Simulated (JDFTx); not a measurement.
System: RhBi(1 0 -1 0) (P6_3/mmc bulk; lattice of mp-1064554, not re-optimised at this level), 1x1 cell of 6 atoms in 4 planes (Rh outermost, slab composition Rh4Bi2), area 23.51 Å² a face, 3.6 Å between the outermost planes in a cell 19.6 Å high; k mesh 6×4×1, Fermi width 0.01 Ha, no spin polarisation. Whether this polymorph is the ambient one wasn't checked.

Computed with a modified build of JDFTx: PBE, GBRV ultrasoft potentials, plane waves to 20/100 Ha. Vacuum. The outer atoms relax from bulk positions, keeping the cell's symmetry; the lattice is not PBE's own optimum in this code, and that strain can shift the moves by a few hundredths of an ångström. Input:

```
lattice \
  7.8124488448 0.0000000000 0.0000000000 \
  0.0000000000 10.7467779844 0.0000000000 \
  0.0000000000 0.0000000000 37.0386320427
coords-type Lattice
ion Bi 0.4175135040 0.7500000000 -0.0304446950 0
ion Bi 0.9175135040 0.2500000000 0.0304446950 0
ion Rh 0.9175135040 0.5000000000 -0.0913340860 1
ion Rh 0.9175135040 0.0000000000 -0.0913340860 1
ion Rh 0.4175135040 0.5000000000 0.0913340860 1
ion Rh 0.4175135040 0.0000000000 0.0913340860 1
ion-species pseudo/bi_pbe_v1.upf
ion-species pseudo/rh_pbe_v1.4.upf
elec-cutoff 20 100
elec-ex-corr gga-PBE
coulomb-interaction Slab 001
coulomb-truncation-embed 0 0 0
kpoint-folding 6 4 1
elec-smearing Fermi 0.01
lcao-params 10
elec-n-bands 58
electronic-scf nIterations 100 energyDiffThreshold 1e-07
ionic-minimize nIterations 10 energyDiffThreshold 1e-5 knormThreshold 4e-4
dump-name vac.$VAR
dump End State Ecomponents EigStats BandEigs Forces ElecDensity IonicPositions Fillings Kpoints Dtot
```

Task: How far do the free atoms of the upper face move along the normal, and how much energy is released?

Result: Rh (atom 5) -0.10 Å, Rh (atom 6) -0.10 Å (positive: outward). The free energy falls by 0.108 eV per cell, 37 mJ/m².
